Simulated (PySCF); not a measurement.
A molecule has these computed properties:

```
Quantity                                                                                          Result
--------------------------------------------------------------------------------------------  ----------
highest occupied level (PBE/def2-TZVP, PySCF; gas phase, geometry B3LYP-D3(BJ)/def2-SVP)        -8.17 eV
orbital gap (HF/def2-TZVP, PySCF; gas phase, geometry B3LYP-D3(BJ)/def2-SVP)                    14.65 eV
dipole moment (HF/def2-TZVP, PySCF; gas phase, geometry B3LYP-D3(BJ)/def2-SVP)                    2.15 D
mean static polarisability (HF/def2-TZVP, PySCF; gas phase, geometry B3LYP-D3(BJ)/def2-SVP)   34.4 bohr³
orbital gap (PBE/def2-TZVP, PySCF; gas phase, geometry B3LYP-D3(BJ)/def2-SVP)                    4.68 eV
dipole moment (PBE/def2-TZVP, PySCF; gas phase, geometry B3LYP-D3(BJ)/def2-SVP)                   1.66 D
mean static polarisability (PBE/def2-TZVP, PySCF; gas phase, geometry B3LYP-D3(BJ)/def2-SVP)  40.2 bohr³
highest occupied level (HF/def2-TZVP, PySCF; gas phase, geometry B3LYP-D3(BJ)/def2-SVP)        -13.91 eV
```

**Question.** Identify it.
A. F2O2W (SMILES [O]=[W](=[O])([F])[F])
B. CH4FNOSW (SMILES C[O][W](=[NH])([F])=[S])
C. C2H6O2Te (SMILES CO[Te]OC)
D. C5H6O2 (SMILES C[C@H]1OC=CC1=O)

**Answer.** A, F2O2W (SMILES [O]=[W](=[O])([F])[F]). The others differ: C5H6O2 (SMILES C[C@H]1OC=CC1=O) has dipole moment 2.86 D (PBE/def2-TZVP, PySCF) and mean static polarisability 64.2 bohr³ (PBE/def2-TZVP, PySCF); CH4FNOSW (SMILES C[O][W](=[NH])([F])=[S]) has highest occupied level -9.93 eV (HF/def2-TZVP, PySCF; gas phase, geometry PBE0-D3(BJ)/def2-SVP) and highest occupied level -6.13 eV (PBE/def2-TZVP, PySCF; gas phase, geometry PBE0-D3(BJ)/def2-SVP); C2H6O2Te (SMILES CO[Te]OC) has orbital gap 2.49 eV (PBE/def2-TZVP, PySCF; gas phase, geometry PBE0-D3(BJ)/def2-SVP) and highest occupied level -5.03 eV (PBE/def2-TZVP, PySCF; gas phase, geometry PBE0-D3(BJ)/def2-SVP).
